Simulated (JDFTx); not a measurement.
An input for JDFTx (a modified build) (Ca(110), linear PCM (GLSSA13), water, 2 M KF; bohr, hartree) and the course of its log:

```
lattice \
  7.2079426540 -2.4026475513 0.0000000000 \
  0.0000000000 6.7957135075 0.0000000000 \
  0.0000000000 0.0000000000 47.8100709530
coords-type Lattice
ion Ca 0.5000000000 0.5000000000 -0.1813721045 0
ion Ca 0.0000000000 0.0000000000 -0.0615483350 0
ion Ca 0.5000000000 0.5000000000 0.0615483350 0
ion Ca 0.0000000000 0.0000000000 0.1813721045 0
ion-species pseudo/ca_pbe_v1.upf
elec-cutoff 20 100
elec-ex-corr gga-PBE
coulomb-interaction Slab 001
coulomb-truncation-embed 0 0 0
kpoint-folding 6 6 1
elec-smearing Fermi 0.01
elec-n-bands 30
electronic-scf nIterations 100 energyDiffThreshold 1e-08
fluid LinearPCM
pcm-variant GLSSA13
fluid-solvent H2O
fluid-cation K+ 2
fluid-anion F- 2
fluid-minimize nIterations 400 knormThreshold 1e-12
wavefunction read vac.wfns
elec-initial-eigenvals vac.eigenvals
dump-name f0.$VAR
dump End State Ecomponents EigStats BandEigs Forces ElecDensity IonicPositions Fillings Kpoints Dtot FluidDebug BoundCharge FluidDensity
```

```
[one cycle in 5 is shown, and the last three; fluid-solver lines are left out]
	FillingsUpdate:  mu: -0.089346586  nElectrons: 40.000000
SCF: Cycle:  0   F: -147.682748300697796   dF: -2.274e-03   |Residual|: 6.120e-03   |deigs|: 5.499e-04
	FillingsUpdate:  mu: -0.067854081  nElectrons: 40.000000
SCF: Cycle:  5   F: -147.687655266251227   dF: +1.524e-04   |Residual|: 4.415e-03   |deigs|: 1.224e-03
	FillingsUpdate:  mu: -0.026547037  nElectrons: 40.000000
SCF: Cycle: 10   F: -147.513070413637337   dF: +2.680e-02   |Residual|: 3.296e-02   |deigs|: 3.463e-03
	FillingsUpdate:  mu: -0.070400004  nElectrons: 40.000000
SCF: Cycle: 15   F: -147.687705604747265   dF: +3.705e-03   |Residual|: 6.103e-03   |deigs|: 1.464e-02
	FillingsUpdate:  mu: -0.052098693  nElectrons: 40.000000
SCF: Cycle: 20   F: -147.691016763908976   dF: -1.382e-03   |Residual|: 5.563e-03   |deigs|: 1.424e-02
	FillingsUpdate:  mu: -0.059757777  nElectrons: 40.000000
SCF: Cycle: 25   F: -147.687762695129436   dF: +1.875e-04   |Residual|: 1.053e-02   |deigs|: 4.580e-03
	FillingsUpdate:  mu: -0.059658044  nElectrons: 40.000000
SCF: Cycle: 30   F: -147.691209417022606   dF: -6.748e-05   |Residual|: 3.203e-03   |deigs|: 4.452e-04
	FillingsUpdate:  mu: -0.055684298  nElectrons: 40.000000
SCF: Cycle: 35   F: -147.692318888692398   dF: -1.835e-02   |Residual|: 3.218e-03   |deigs|: 1.342e-02
	FillingsUpdate:  mu: -0.057871524  nElectrons: 40.000000
SCF: Cycle: 40   F: -147.690531395279578   dF: +1.413e-03   |Residual|: 3.858e-03   |deigs|: 1.525e-03
	FillingsUpdate:  mu: -0.053511691  nElectrons: 40.000000
SCF: Cycle: 45   F: -147.693494577820104   dF: -3.131e-03   |Residual|: 3.651e-03   |deigs|: 7.503e-03
	FillingsUpdate:  mu: -0.050129101  nElectrons: 40.000000
SCF: Cycle: 50   F: -147.691608005621617   dF: +1.557e-03   |Residual|: 3.830e-03   |deigs|: 1.168e-02
	FillingsUpdate:  mu: -0.051702504  nElectrons: 40.000000
SCF: Cycle: 55   F: -147.690613429812970   dF: -1.127e-02   |Residual|: 6.231e-03   |deigs|: 1.167e-02
	FillingsUpdate:  mu: -0.034290601  nElectrons: 40.000000
SCF: Cycle: 60   F: -147.669988224540759   dF: +7.779e-03   |Residual|: 1.253e-02   |deigs|: 3.317e-03
	FillingsUpdate:  mu: -0.026528230  nElectrons: 40.000000
SCF: Cycle: 65   F: -147.647947145508965   dF: +2.151e-02   |Residual|: 1.763e-02   |deigs|: 8.796e-03
	FillingsUpdate:  mu: -0.017065621  nElectrons: 40.000000
SCF: Cycle: 70   F: -147.618710015387109   dF: +5.855e-02   |Residual|: 2.349e-02   |deigs|: 1.933e-02
	FillingsUpdate:  mu: -0.036457501  nElectrons: 40.000000
SCF: Cycle: 75   F: -147.677994964861711   dF: +1.841e-03   |Residual|: 9.904e-03   |deigs|: 5.325e-04
	FillingsUpdate:  mu: -0.040012367  nElectrons: 40.000000
SCF: Cycle: 80   F: -147.684564348177361   dF: +1.426e-03   |Residual|: 7.546e-03   |deigs|: 7.214e-04
	FillingsUpdate:  mu: -0.038550417  nElectrons: 40.000000
SCF: Cycle: 85   F: -147.682713159696789   dF: -4.241e-03   |Residual|: 8.278e-03   |deigs|: 6.600e-04
	FillingsUpdate:  mu: -0.041408129  nElectrons: 40.000000
SCF: Cycle: 90   F: -147.687791463118913   dF: -9.446e-03   |Residual|: 6.436e-03   |deigs|: 3.799e-03
	FillingsUpdate:  mu: -0.036654683  nElectrons: 40.000000
SCF: Cycle: 95   F: -147.683515198634353   dF: +1.199e-03   |Residual|: 8.500e-03   |deigs|: 2.151e-03
	FillingsUpdate:  mu: -0.034633657  nElectrons: 40.000000
SCF: Cycle: 97   F: -147.680103095247034   dF: -2.854e-03   |Residual|: 9.896e-03   |deigs|: 9.101e-04
	FillingsUpdate:  mu: -0.031899462  nElectrons: 40.000000
SCF: Cycle: 98   F: -147.676882410778262   dF: +3.221e-03   |Residual|: 1.111e-02   |deigs|: 3.103e-03
	FillingsUpdate:  mu: -0.036194554  nElectrons: 40.000000
SCF: Cycle: 99   F: -147.680350389897484   dF: -3.468e-03   |Residual|: 1.018e-02   |deigs|: 4.179e-03
SCF: None of the convergence criteria satisfied after 100 iterations.
IonicMinimize: Iter:   0  F: -147.680350389897484  |grad|_K:  0.000e+00
IonicMinimize: Converged (|grad|_K<1.000000e-04).
```

This run gave no converged result. The electronic loop ended without meeting its threshold, so the last energy, levels and forces aren't results.
